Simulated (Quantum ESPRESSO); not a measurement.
## Band energies of MoS₂ monolayer

```
CELL_PARAMETERS angstrom
      3.15430     0.00000     0.00000
     -1.57715     2.73170     0.00000
      0.00000     0.00000    16.10000
ATOMIC_POSITIONS crystal
  S  0.66667 0.33333 0.90263
  S  0.66667 0.33333 0.09737
  Mo 0.00000 0.00000 0.00000
```

norm-conserving PBE (Quantum ESPRESSO, 80 Ry, no spin-orbit coupling); path ΓMKΓ; energies in eV from the valence-band maximum.

```
k (1/Å)  point  band 9  band 10  band 11  band 12  band 13  band 14  band 15  band 16
-------  -----  ------  -------  -------  -------  -------  -------  -------  -------
0.00         Γ   -2.57    -1.85    -1.45    -1.45    -0.08     2.84     2.84     3.07
0.12             -2.53    -2.07    -1.51    -1.29    -0.09     2.78     2.91     2.95
0.34             -2.82    -2.23    -1.93    -1.07    -0.28     2.39     2.62     2.74
0.46             -3.22    -2.20    -1.99    -1.17    -0.50     2.20     2.56     2.73
0.69             -3.90    -2.70    -1.55    -1.46    -0.96     2.25     2.31     3.26
0.81             -3.93    -2.89    -1.72    -1.22    -0.99     2.28     2.41     3.54
1.03             -4.08    -3.13    -1.91    -0.94    -0.71     2.33     2.77     3.88
1.15         M   -4.11    -3.16    -1.93    -0.91    -0.64     2.35     2.85     3.91
1.26             -4.09    -3.17    -1.92    -1.20    -0.51     2.36     2.87     3.98
1.37             -4.04    -3.19    -1.91    -1.73    -0.39     2.34     2.96     3.86
1.59             -3.93    -3.09    -2.97    -2.02    -0.19     2.05     3.23     3.35
1.70             -3.97    -3.43    -2.98    -2.14    -0.07     1.86     3.08     3.53
1.81         K   -4.12    -3.56    -2.92    -2.20     0.00     1.78     3.03     3.62
1.91             -3.96    -3.52    -2.98    -2.14    -0.06     1.85     3.06     3.54
2.00             -3.72    -3.38    -3.10    -1.98    -0.22     2.02     3.10     3.34
2.19             -3.61    -3.33    -2.76    -1.56    -0.59     2.22     2.81     3.09
2.38             -3.76    -3.35    -2.13    -1.19    -0.79     1.97     2.60     2.87
2.48             -3.70    -3.22    -1.94    -1.05    -0.80     1.93     2.53     2.73
2.67             -3.14    -2.56    -2.02    -0.93    -0.51     2.13     2.54     2.55
2.76             -2.88    -2.18    -2.18    -0.95    -0.33     2.31     2.53     2.67
2.95             -2.47    -2.29    -1.63    -1.15    -0.12     2.69     2.79     2.95
3.14         Γ   -2.57    -1.85    -1.45    -1.45    -0.08     2.84     2.84     3.07
```

The PBE gap is direct, 1.78 eV at K. The valence-band maximum lies 5.91 eV below the vacuum level.

Spin-orbit splittings are left out.

Geometry relaxed with PBE+D3(BJ).
